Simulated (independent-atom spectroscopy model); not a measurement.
X-ray reflectivity of Al₂O₃ / Ag / WSe₂ / In₂O₃ / Si

Simulated: specular X-ray reflectivity by Parratt recursion with Névot-Croce roughness and Henke factors; no beam divergence or background; θ is the grazing angle of incidence, not 2θ. Photon energy 8047.8 eV; layers from the top.

| layer | density (g/cm³) | thickness (nm) | roughness of its top (nm) |
| --- | --- | --- | --- |
| Al₂O₃ | 3.61 | 8.39 | 0.71 |
| Ag | 9.82 | 8.68 | 0.37 |
| WSe₂ | 8.49 | 8.64 | 0.19 |
| In₂O₃ | 6.39 | 20.5 | 0.12 |
| Si | 2.33 | substrate | 0.53 |

```
θ (°)  log₁₀ R
 0.07     0.00
 0.09     0.00
 0.11    -0.01
 0.13    -0.01
 0.15    -0.01
 0.17    -0.01
 0.19    -0.01
 0.21    -0.01
 0.23    -0.02
 0.25    -0.02
 0.27    -0.03
 0.29    -0.04
 0.31    -0.05
 0.33    -0.08
 0.35    -0.12
 0.37    -0.22
 0.39    -0.34
 0.41    -0.54
 0.43    -0.84
 0.45    -0.94
 0.47    -0.91
 0.49    -1.02
 0.51    -1.18
 0.53    -1.14
 0.55    -1.10
 0.57    -1.25
 0.59    -1.62
 0.61    -1.94
 0.63    -1.89
 0.65    -1.99
 0.67    -2.38
 0.69    -2.39
 0.71    -2.07
 0.73    -2.01
 0.75    -2.21
 0.77    -2.67
 0.79    -3.00
 0.81    -2.79
 0.83    -2.68
 0.85    -2.74
```

The reflectivity stays below one half from 0.39° on. Away from its ends the grid shows 5 minima deeper than 0.02 in log₁₀ R, and log₁₀ R is -2.7 at 0.85°.
